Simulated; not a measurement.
# Stability checks on a candidate for SiOs

The cell was found from a structure generator's guess, not taken from experiment.

Computed with an electronic-structure code, DFT PBE, scalar-relativistic, plane waves, PAW. Plane waves to 420 eV, an 18×18×18 mesh through Γ for the 2-atom cell and 0.10 eV Gaussian smearing; no spin polarisation.

```
Si Os
1.0
     2.95794    0.00000    0.00000
     0.00000    2.95794    0.00000
     0.00000    0.00000    2.95794
Si Os
1 1
Cartesian
  0.0000 0.0000 0.0000
  1.4790 1.4790 1.4790
```

Formation energies are uncorrected and refer to the elements' standard structures at the same level.

Task: These tests were run: energy against the elements; random kick, then relaxation without symmetry; phonons at Γ; elastic tensor. What do they show?

Result:

| test | result |
| --- | --- |
| energy against the elements | −0.33 eV/atom |
| random kick, then relaxation without symmetry | returns |
| phonons at Γ | lowest optical mode 229 cm⁻¹ |
| elastic tensor | least eigenvalue 98 GPa |

It fails none of these tests. Whether a mixture of other phases lies lower isn't tested here. Phonons away from Γ weren't computed.

Spin–orbit coupling, which can matter for Os, is left out. The kick test ran on a coarse mesh. The run for the phonons used an 18×18×18 k mesh and Fermi–Dirac smearing of 0.15 eV. The run for the elastic tensor used an 18×18×18 k mesh and Fermi–Dirac smearing of 0.15 eV.

Wall-clock times, where recorded: PBE single point (2 atoms), 1 s; PBE cell relaxation (3 runs, 2 atoms), 1.8 to 15 s each; PBE phonon run, 44 s; PBE elastic-constant run (2 atoms), 1.8 min. They ran on one thread of Intel Xeon Platinum 8259CL (Skylake/Cascade Lake). The times give a sense of scale, and aren't a controlled comparison. The hosts were shared, and the program was a development build.
